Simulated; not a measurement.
Defects and dopants in YbAgBi

Calculated with a plane-wave PAW code (scalar-relativistic, PAW set soft_2), not measured. The host crystal, relaxed (Kohn–Sham gap 0.00 eV):

Space group P6_3mc (No. 186). a = 4.809 Å, b = 4.809 Å, c = 7.486 Å, α = 90.00°, β = 90.00°, γ = 120.00°
```csv
atom,site,symmetry,x,y,z
Ag,2b,3m.,0.3333,0.6667,0.5648
Bi,2b,3m.,0.3333,0.6667,0.9705
Yb,2a,3m.,0.0000,0.0000,0.7487
```

Atoms are relaxed in small periodic supercells at the host's cell. Formation energies are those of the neutral defect, with atoms from and to the elements' standard states and no corrections; they are left out where an element with a U changes, an open 4f shell is known to end too high at times, atoms moved far or the cell holds a carrier in a band. Distances are those to the atoms of the nearest element, out to 1.25 times the shortest (mean and range); atoms of other elements can lie among them. They are left out where the atom moved off its site or the cell is too small to hold the shell. Moments under 0.05 μB aren't shown.

| defect | method | host atoms | formation energy (eV) | nearest element, host → defect (Å) | notes |
| --- | --- | --- | --- | --- | --- |
| Bi on an Ag site + Ag on a Bi site | PBEsol | 18 | – | 4 Bi: 2.91 (2.86 to 3.04) → 3.21 (3.06 to 3.63) | c d |
| C interstitial | PBEsol | 18 | – | – | c d e |
| Ag interstitial | PBEsol | 18 | – | – | c d e |
| Hf on a Yb site | PBEsol | 18 | ? | ? | a |
| Bi vacancy | PBEsol | 18 | – | – | a b c |

Notes: a, atoms kept the symmetry of the start, so a distorted state could lie lower; b, atoms moved by 0.8 Å or more, so the name tells the start and not the end, and no energy is given; c, most atoms moved far, the host may distort by itself; d, one start alone; e, one start site alone, and another structure may lie lower.

Problem. Fill in the withheld row.

Solution. formation energy (eV): 2.46; nearest element, host → defect (Å): 6 Ag: 3.37 (3.10 to 3.65) → 3.37 (2.94 to 3.80).

Caveats: 4f shell without a U, which puts 4f levels too near the Fermi level; small cells.

Wall-clock times, where recorded: PBEsol single point (5 runs, 18 atoms), 5.2 to 18 s each; PBEsol cell relaxation (5 runs, 6 atoms), 11 to 48 s each; PBEsol relaxation (5 runs, 17 to 19 atoms), 33 s to 11 min each. They ran on 8 threads of various AMD EPYC, Arm Neoverse and Intel Xeon processors. Launch command: `dft run input.yaml --threads 8 --pin off --max-ram 14336MiB --backend cpu --events-out ev --progress --plain --runs-dir out`. Each time covers all that its run computed. The machines were shared, so the times are rough. The program was a development build.
